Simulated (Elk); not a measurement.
# Polar Kerr spectrum of NaMnSe2 (P3m1)

```
CELL_PARAMETERS angstrom
4.02576 0.00000 0.00000
-2.01288 3.48641 0.00000
0.00000 0.00000 7.23414
ATOMIC_POSITIONS crystal
Na 0.00000 0.00000 0.77288
Mn 0.33333 0.66667 0.33438
Se 0.33333 0.66667 0.01712
Se 0.66667 0.33333 0.47652
```

Geometry: a structure from the Materials Project; nothing is relaxed.

Functional, mesh and filling: LDA, 7×7×4 k mesh, Fermi–Dirac smearing of 0.05 eV. Elk is version 11.2.3 with local patches, all-electron APW+lo. Site moments are integrated in spheres about the atoms. Seed fields start moments on Mn2↑.

Spin–orbit coupling is on, with moments along z. The ground state is converged again, to looser thresholds, on a 11×11×6 mesh, where the moments are read and the optical conductivity of independent particles is summed with a Lorentzian width of 0.2 eV and a Drude term of the same width. θ + iε = −σxy/(σxx √(1 + 4πiσxx/ω)) for light along z, polarised along x, and the spin magnetisation along +z, which has the majority spins' angular momentum along −z.

```json
{"ħω (eV)": "0.40", "rotation θ (°)": "-0.104", "ellipticity ε (°)": "+0.334", "Re σxx (10¹⁵ s⁻¹)": "1.42", "ω Im σxy (10³⁰ s⁻²)": "+0.013"}
{"ħω (eV)": "0.60", "rotation θ (°)": "-0.468", "ellipticity ε (°)": "+0.484", "Re σxx (10¹⁵ s⁻¹)": "1.23", "ω Im σxy (10³⁰ s⁻²)": "+0.040"}
{"ħω (eV)": "0.80", "rotation θ (°)": "-0.759", "ellipticity ε (°)": "+0.301", "Re σxx (10¹⁵ s⁻¹)": "1.18", "ω Im σxy (10³⁰ s⁻²)": "+0.066"}
{"ħω (eV)": "1.00", "rotation θ (°)": "-1.032", "ellipticity ε (°)": "+0.075", "Re σxx (10¹⁵ s⁻¹)": "1.03", "ω Im σxy (10³⁰ s⁻²)": "+0.093"}
{"ħω (eV)": "1.20", "rotation θ (°)": "-1.287", "ellipticity ε (°)": "-0.498", "Re σxx (10¹⁵ s⁻¹)": "0.82", "ω Im σxy (10³⁰ s⁻²)": "+0.094"}
{"ħω (eV)": "1.40", "rotation θ (°)": "-0.881", "ellipticity ε (°)": "-1.293", "Re σxx (10¹⁵ s⁻¹)": "0.72", "ω Im σxy (10³⁰ s⁻²)": "+0.082"}
{"ħω (eV)": "1.60", "rotation θ (°)": "+0.189", "ellipticity ε (°)": "-1.593", "Re σxx (10¹⁵ s⁻¹)": "0.66", "ω Im σxy (10³⁰ s⁻²)": "+0.063"}
{"ħω (eV)": "1.80", "rotation θ (°)": "+0.896", "ellipticity ε (°)": "-0.727", "Re σxx (10¹⁵ s⁻¹)": "0.62", "ω Im σxy (10³⁰ s⁻²)": "+0.034"}
{"ħω (eV)": "2.00", "rotation θ (°)": "+0.903", "ellipticity ε (°)": "-0.063", "Re σxx (10¹⁵ s⁻¹)": "0.63", "ω Im σxy (10³⁰ s⁻²)": "+0.016"}
{"ħω (eV)": "2.20", "rotation θ (°)": "+0.467", "ellipticity ε (°)": "+0.526", "Re σxx (10¹⁵ s⁻¹)": "0.62", "ω Im σxy (10³⁰ s⁻²)": "-0.027"}
{"ħω (eV)": "2.39", "rotation θ (°)": "-0.109", "ellipticity ε (°)": "+0.469", "Re σxx (10¹⁵ s⁻¹)": "0.70", "ω Im σxy (10³⁰ s⁻²)": "-0.067"}
{"ħω (eV)": "2.59", "rotation θ (°)": "-0.113", "ellipticity ε (°)": "+0.146", "Re σxx (10¹⁵ s⁻¹)": "0.84", "ω Im σxy (10³⁰ s⁻²)": "-0.038"}
{"ħω (eV)": "2.79", "rotation θ (°)": "-0.025", "ellipticity ε (°)": "+0.452", "Re σxx (10¹⁵ s⁻¹)": "0.98", "ω Im σxy (10³⁰ s⁻²)": "-0.102"}
{"ħω (eV)": "2.99", "rotation θ (°)": "-0.478", "ellipticity ε (°)": "+0.624", "Re σxx (10¹⁵ s⁻¹)": "1.18", "ω Im σxy (10³⁰ s⁻²)": "-0.272"}
{"ħω (eV)": "3.19", "rotation θ (°)": "-1.084", "ellipticity ε (°)": "+0.416", "Re σxx (10¹⁵ s⁻¹)": "1.49", "ω Im σxy (10³⁰ s⁻²)": "-0.363"}
{"ħω (eV)": "3.39", "rotation θ (°)": "-1.334", "ellipticity ε (°)": "-0.386", "Re σxx (10¹⁵ s⁻¹)": "1.71", "ω Im σxy (10³⁰ s⁻²)": "-0.020"}
{"ħω (eV)": "3.59", "rotation θ (°)": "-0.784", "ellipticity ε (°)": "-0.931", "Re σxx (10¹⁵ s⁻¹)": "1.92", "ω Im σxy (10³⁰ s⁻²)": "+0.415"}
{"ħω (eV)": "3.79", "rotation θ (°)": "-0.341", "ellipticity ε (°)": "-0.889", "Re σxx (10¹⁵ s⁻¹)": "2.06", "ω Im σxy (10³⁰ s⁻²)": "+0.495"}
{"ħω (eV)": "3.99", "rotation θ (°)": "-0.180", "ellipticity ε (°)": "-0.769", "Re σxx (10¹⁵ s⁻¹)": "2.05", "ω Im σxy (10³⁰ s⁻²)": "+0.437"}
{"ħω (eV)": "4.19", "rotation θ (°)": "-0.092", "ellipticity ε (°)": "-0.706", "Re σxx (10¹⁵ s⁻¹)": "2.11", "ω Im σxy (10³⁰ s⁻²)": "+0.438"}
{"ħω (eV)": "4.39", "rotation θ (°)": "-0.042", "ellipticity ε (°)": "-0.643", "Re σxx (10¹⁵ s⁻¹)": "2.34", "ω Im σxy (10³⁰ s⁻²)": "+0.470"}
{"ħω (eV)": "4.59", "rotation θ (°)": "-0.018", "ellipticity ε (°)": "-0.666", "Re σxx (10¹⁵ s⁻¹)": "2.56", "ω Im σxy (10³⁰ s⁻²)": "+0.527"}
{"ħω (eV)": "4.79", "rotation θ (°)": "+0.054", "ellipticity ε (°)": "-0.653", "Re σxx (10¹⁵ s⁻¹)": "2.54", "ω Im σxy (10³⁰ s⁻²)": "+0.489"}
{"ħω (eV)": "4.99", "rotation θ (°)": "+0.003", "ellipticity ε (°)": "-0.698", "Re σxx (10¹⁵ s⁻¹)": "2.48", "ω Im σxy (10³⁰ s⁻²)": "+0.522"}
{"ħω (eV)": "5.19", "rotation θ (°)": "+0.238", "ellipticity ε (°)": "-0.856", "Re σxx (10¹⁵ s⁻¹)": "2.49", "ω Im σxy (10³⁰ s⁻²)": "+0.630"}
{"ħω (eV)": "5.39", "rotation θ (°)": "+0.366", "ellipticity ε (°)": "-0.859", "Re σxx (10¹⁵ s⁻¹)": "2.55", "ω Im σxy (10³⁰ s⁻²)": "+0.669"}
{"ħω (eV)": "5.59", "rotation θ (°)": "+0.864", "ellipticity ε (°)": "-0.648", "Re σxx (10¹⁵ s⁻¹)": "2.65", "ω Im σxy (10³⁰ s⁻²)": "+0.461"}
{"ħω (eV)": "5.79", "rotation θ (°)": "+0.627", "ellipticity ε (°)": "-0.161", "Re σxx (10¹⁵ s⁻¹)": "2.76", "ω Im σxy (10³⁰ s⁻²)": "+0.060"}
{"ħω (eV)": "5.99", "rotation θ (°)": "+0.457", "ellipticity ε (°)": "-0.306", "Re σxx (10¹⁵ s⁻¹)": "2.87", "ω Im σxy (10³⁰ s⁻²)": "+0.246"}
{"ħω (eV)": "6.19", "rotation θ (°)": "+0.623", "ellipticity ε (°)": "-0.258", "Re σxx (10¹⁵ s⁻¹)": "3.13", "ω Im σxy (10³⁰ s⁻²)": "+0.182"}
{"ħω (eV)": "6.39", "rotation θ (°)": "+0.602", "ellipticity ε (°)": "-0.139", "Re σxx (10¹⁵ s⁻¹)": "3.38", "ω Im σxy (10³⁰ s⁻²)": "-0.023"}
{"ħω (eV)": "6.59", "rotation θ (°)": "+0.692", "ellipticity ε (°)": "-0.006", "Re σxx (10¹⁵ s⁻¹)": "3.53", "ω Im σxy (10³⁰ s⁻²)": "-0.298"}
{"ħω (eV)": "6.78", "rotation θ (°)": "+0.442", "ellipticity ε (°)": "+0.246", "Re σxx (10¹⁵ s⁻¹)": "3.77", "ω Im σxy (10³⁰ s⁻²)": "-0.604"}
{"ħω (eV)": "6.98", "rotation θ (°)": "+0.180", "ellipticity ε (°)": "+0.081", "Re σxx (10¹⁵ s⁻¹)": "3.94", "ω Im σxy (10³⁰ s⁻²)": "-0.251"}
```

Question: What spin and orbital moments go with this spectrum?

Answer: Site moments (μB): Na1 0.00, Mn2 3.57, Se3 -0.12, Se4 0.01. Cell moment 4.00 μB. Orbital moments in the spheres (μB, signed like the spin moments): Na1 0.000, Mn2 -0.009, Se3 -0.022, Se4 -0.001.

Elk makes no search for lower states. An unnamed-code run of the same cell ends with similar spin moments, but no second code checked the orbital moments or the optical spectrum, which moves with the basis, the empty states and the mesh. The magnetic state is the one that this cell and start allow. It needn't be the compound's measured order, which may need a larger cell or be absent.

The Elk run behind this (4 atoms in its input) took 25 min (wall time) on 2 threads of Intel Xeon Platinum 8259CL (Skylake/Cascade Lake). Command: `OMP_NUM_THREADS=2 elk`. The host was shared with other jobs, which can slow a run.
